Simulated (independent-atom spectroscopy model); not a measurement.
Simulated: angle-resolved photoelectron peak ratio of a uniform film on a substrate, with effective attenuation lengths from TPP-2M inelastic mean free paths (nominal band gaps) corrected for elastic scattering by the single-scattering albedo, Dirac-Hartree-Slater cross sections, magic-angle geometry in the dipole approximation. Angles are from the surface normal. Film Hf (12.76 g/cm³) on Si (2.33 g/cm³), photon energy 1486.7 eV, peaks Hf 4d5/2 (film) and Si 2s (substrate).

Attenuation lengths: 1.85 nm for the film peak in the film, 1.92 nm for the substrate peak in the film and 2.75 nm in the substrate.

Problem. The model is R = R∞·[1 − exp(−d/(L_f cos θ))]/exp(−d/(L_s cos θ)), with L_f and L_s the lengths of the film and substrate peaks in the film, and R∞ = 5.369 the ratio of the two bulk signals. How thick is the film?

```tsv
emission angle (°)	film/substrate ratio
0	1.50
10	1.53
20	1.61
30	1.77
40	2.03
45	2.23
50	2.50
55	2.87
```

Solution. d = 0.46 nm. At normal emission 1 − exp(−d/L_f) = 0.220 and exp(−d/L_s) = 0.787, which gives R ≈ 1.50.
